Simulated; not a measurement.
# Formation energy of Pa3Ag in the antiAuCu3 structure

Level of theory: DFT, PBEsol, scalar-relativistic, collinear spin; plane waves to 420 eV with PAW datasets, 8×8×8 k-mesh, Gaussian smearing of 0.05 eV. The datasets are the program's generated set soft_2.

The start was a prototype's sites filled with these elements, not a measured cell.

The structure is cubic, space group Pm-3m (No. 221). The conventional cell has a = 4.492 Å, b = 4.492 Å, c = 4.492 Å, α = 90.00°, β = 90.00°, γ = 90.00°. Pa (site symmetry 4/mmm) is surrounded by 8 Pa at 3.18 Å and 4 Ag at 3.18 Å. Ag (site symmetry m-3m) has 12 Pa at 3.18 Å as nearest neighbours. (Neighbours are counted to 15 % beyond the shortest distance.)

The elements were computed in their standard states with the same datasets, cutoff and functional (metals past bismuth relaxed, though not below 94.5 % of their measured volumes, the rest of the way estimated from pressure and bulk modulus). Absolute energies hang on the potentials; compare differences alone.

Energy of the relaxed cell (4 atoms, smearing extrapolated to zero): -47921.888 eV. Elements, in eV/atom: Pa -13466.883, Ag -7522.250.

Q: What is the formation energy?

A: [-47921.888 − (3 × -13466.883 + 1 × -7522.250)] / 4 = 0.25 eV/atom, or 24 kJ per mole of atoms.

The value is for 0 K, without zero-point energy. A positive value means that this structure is unstable even against the elements at this level.

For elements this heavy, spin–orbit coupling would shift levels and gaps; it isn't included here. The starting moments died out; a magnetic state reached from other starts isn't excluded.

Time and hardware: 5 of the runs behind this (inputs of 4 atoms) needed 19 to 31 s of wall time each (median 20 s), on 4 threads (processor not recorded). The program was a development build.
